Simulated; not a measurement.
## How far is this Co3NiGe4 from the hull?

Theory: DFT PBE, scalar-relativistic, plane waves, PAW. All cells share a 420 eV cutoff and Γ-centred k meshes spaced at most about 0.3 Å⁻¹ (about 0.25 or finer for metals, 2π included). No spin polarisation.

The zero of energy is the elements' standard structures at the same level; no fitted shifts are applied.

Temperature and zero-point effects are left out.

The competitors are the elements and 18 reference phases of this chemical system (from databases or known types, among them Co2Ge, Co3Ge2, Co4Ge, CoGe, CoGe2, CoGe3, CoNiGe, Ni19Ge12), relaxed at the same level; other known phases may be missing.

The candidate was reached from: Ni/Co ordered on a cell of CoGe.

Space group R3:H (No. 146). a = 6.577 Å, b = 6.577 Å, c = 8.078 Å, α = 90.00°, β = 90.00°, γ = 120.00°
```csv
atom,site,symmetry,x,y,z
Co,9b,1,0.7398,0.9854,0.1204
Ni,3a,3.,0.3333,0.6667,0.3039
Ge,3a,3.,0.3333,0.6667,0.0038
Ge,9b,1,0.9396,0.3783,0.2214
```

Question: Into what would it decompose?

Answer: Its formation energy is -0.190 eV/atom. The lowest competing mixture at this composition is this:

| phase | space group | source | share of atoms | ΔE_f (eV/atom) |
| --- | --- | --- | --- | --- |
| CoGe | C2/m (No. 12) | Materials Project | 0.7500 | -0.205 |
| NiGe | Pnma (No. 62) | Materials Project | 0.2500 | -0.306 |

The mixture lies at -0.230 eV/atom, and the candidate lies 40 meV/atom above it. The candidate matches no cell in the subsets of the Crystallography Open Database and the Materials Project at hand. Such a margin is small enough for a metastable phase. Whether it is a true minimum wasn't tested by phonons.
